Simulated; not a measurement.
Here is an unrelaxed guess for Si.

Space group Pbcm (No. 57). a = 3.844 Å, b = 6.736 Å, c = 6.217 Å, α = 90.00°, β = 90.00°, γ = 90.00°
```tsv
atom	site	symmetry	x	y	z
Si	8e	1	0.8163	0.4017	0.6134
```

The calculation used DFT PBE, scalar-relativistic, plane waves, PAW. Plane waves to 420 eV, a k mesh through Γ of 4×4×4 on the computed 8-atom cell and Gaussian smearing (0.10 eV); no spin polarisation.

Energies count from the standard state of Si at the same level.

Q: How far from equilibrium is it?

A: The pressure is 40.8 GPa (the mean over three directions, positive in compression), the largest force is 21.41 eV/Å, and the energy is +2.70 eV/atom against the standard state. The shortest distance is 1.70 Å, so close that the PAW spheres overlap strongly and these values are rough.

Q: Is it a good guess?

A: A poor one: relaxing gains about 2.7 eV/atom in 11 ionic steps and ends at +0.010 eV/atom on the finer mesh. The symmetry goes from Pbcm (No. 57) to P6_3/mmc (No. 194), and the primitive cell from 8 to 4 atoms. The end has the lonsdaleite type. The volume per atom grows by 1.6 %, from 20.1 to 20.4 Å³. The shortest distance goes from 1.70 Å (Si–Si) to 2.36 Å (Si–Si). Conventional cell: a = 3.852 Å, c = 6.366 Å. Si is surrounded by 4 Si at 2.36–2.38 Å.

The last run used a 12×12×6 mesh (in the run's order of axes) for its 4-atom cell and Gaussian smearing of 0.02 eV. The relaxation can't lower the symmetry of the start, and the grade says only how near the guess is to its own end. A later test with randomly moved atoms came back to the same energy, though modes that don't fit the test's cell weren't probed.

Wall times, where recorded: PBE single point (8 atoms), 13 s; PBE cell relaxation (2 runs, 4 to 8 atoms), 36 s to 1.8 min each. They ran on one thread of Intel Xeon at 2.5 GHz (Skylake/Cascade Lake). Launch command: `dft run input.yaml --threads 1 --pin off --max-ram 2560MiB --backend cpu --events-out ev --progress --plain --runs-dir out`. The times give a sense of scale, and aren't a controlled comparison. The hosts were shared with other jobs. The program was a development build.
